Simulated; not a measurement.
Mo₂N:
Space group I4₁/amd, origin choice 1 (No. 141); a = b = 4.191 Å, c = 7.907 Å, α = β = γ = 90.00°

| atom | site | symmetry | x | y | z |
|---|---|---|---|---|---|
| Mo | 8e | 2mm. | 0.0000 | 0.0000 | 0.2392 |
| N | 4b | -4m2 | 0.0000 | 0.0000 | 0.5000 |
(The calculation used a cell of 6 atoms; values per cell refer to that cell.)

Relaxed with LDA.

Q: Which orbitals make up the states near the Fermi level in LDA in a plane-wave PAW code?

A: Within 0.5 eV of the Fermi level: Mo 4d 89 %, N 2p 7 %. Projections are on Löwdin-orthogonalised atomic valence shells; empty p or d shells of many metals are not among them.

Q: Tabulate the density of states.

A: States/eV per cell of 6 atoms, in 0.25 eV bins, energy from the Fermi level.

| E (eV) | total | Mo 4d | N 2p | Mo 5s |
|---|---|---|---|---|
| -7.85 | 3.12 | 1.08 | 1.71 | 0.19 |
| -7.60 | 3.37 | 1.18 | 1.86 | 0.17 |
| -7.35 | 5.96 | 2.21 | 3.33 | 0.21 |
| -7.10 | 5.05 | 1.88 | 2.81 | 0.19 |
| -6.85 | 4.38 | 1.64 | 2.47 | 0.11 |
| -6.60 | 4.78 | 1.77 | 2.74 | 0.09 |
| -6.35 | 3.09 | 1.08 | 1.81 | 0.07 |
| -6.10 | 2.59 | 0.88 | 1.53 | 0.06 |
| -5.85 | 1.94 | 0.72 | 1.10 | 0.02 |
| -5.60 | 2.10 | 0.86 | 1.14 | 0.01 |
| -5.35 | 0.72 | 0.42 | 0.24 | 0.03 |
| -5.10 | 0.52 | 0.37 | 0.06 | 0.07 |
| -4.85 | 0.94 | 0.69 | 0.09 | 0.12 |
| -4.60 | 2.00 | 1.51 | 0.21 | 0.21 |
| -4.35 | 2.99 | 2.29 | 0.28 | 0.32 |
| -4.10 | 3.85 | 2.95 | 0.31 | 0.46 |
| -3.85 | 4.65 | 3.71 | 0.27 | 0.51 |
| -3.60 | 4.30 | 3.46 | 0.27 | 0.43 |
| -3.35 | 4.88 | 4.15 | 0.30 | 0.30 |
| -3.10 | 4.07 | 3.56 | 0.29 | 0.13 |
| -2.85 | 5.68 | 4.92 | 0.37 | 0.25 |
| -2.60 | 3.53 | 2.96 | 0.25 | 0.22 |
| -2.35 | 3.78 | 3.12 | 0.26 | 0.27 |
| -2.10 | 5.52 | 4.59 | 0.48 | 0.29 |
| -1.85 | 4.69 | 3.91 | 0.31 | 0.29 |
| -1.60 | 4.36 | 3.70 | 0.21 | 0.27 |
| -1.35 | 2.95 | 2.54 | 0.15 | 0.14 |
| -1.10 | 2.69 | 2.43 | 0.16 | 0.05 |
| -0.85 | 1.92 | 1.73 | 0.12 | 0.04 |
| -0.60 | 2.48 | 2.19 | 0.18 | 0.05 |
| -0.35 | 3.03 | 2.70 | 0.21 | 0.05 |
| -0.10 | 3.61 | 3.23 | 0.24 | 0.05 |
| 0.15 | 4.27 | 3.77 | 0.30 | 0.06 |
| 0.40 | 4.60 | 4.04 | 0.35 | 0.06 |
| 0.65 | 4.07 | 3.62 | 0.28 | 0.06 |
| 0.90 | 4.54 | 4.04 | 0.31 | 0.07 |
| 1.15 | 5.57 | 4.90 | 0.41 | 0.09 |
| 1.40 | 6.33 | 5.59 | 0.46 | 0.11 |
| 1.65 | 5.73 | 5.06 | 0.38 | 0.13 |
| 1.90 | 5.44 | 4.75 | 0.42 | 0.13 |
| 2.15 | 5.35 | 4.66 | 0.44 | 0.10 |
| 2.40 | 4.85 | 4.27 | 0.37 | 0.07 |
| 2.65 | 5.31 | 4.53 | 0.48 | 0.11 |
| 2.90 | 4.13 | 3.36 | 0.48 | 0.11 |
| 3.15 | 4.99 | 3.89 | 0.78 | 0.13 |
| 3.40 | 2.86 | 2.04 | 0.52 | 0.10 |
| 3.65 | 4.29 | 2.92 | 0.84 | 0.19 |
| 3.90 | 3.40 | 2.18 | 0.66 | 0.16 |
| 4.15 | 1.85 | 1.14 | 0.36 | 0.08 |
| 4.40 | 1.94 | 1.14 | 0.38 | 0.10 |

Space group I4_1/amd (anti-anatase). The workflow started from a Materials Project entry (that database holds measured and hypothetical structures alike); the Crystallography Open Database files this formula in space group No. 141, but the cells were not matched. Its standing as an ambient phase is unchecked. Symmetry was held in the LDA relaxation; of distortions, only those at the zone centre were tested, and some modes there are weakly imaginary. The run is not spin-polarised. Scalar-relativistic: spin–orbit coupling is off unless named, which matters more the heavier the elements.

Potentials: the earlier of the program's two PAW sets. The files were generated under PBE; for other functionals the program regenerates the frozen cores, and for LDA and PBEsol the local potential too.
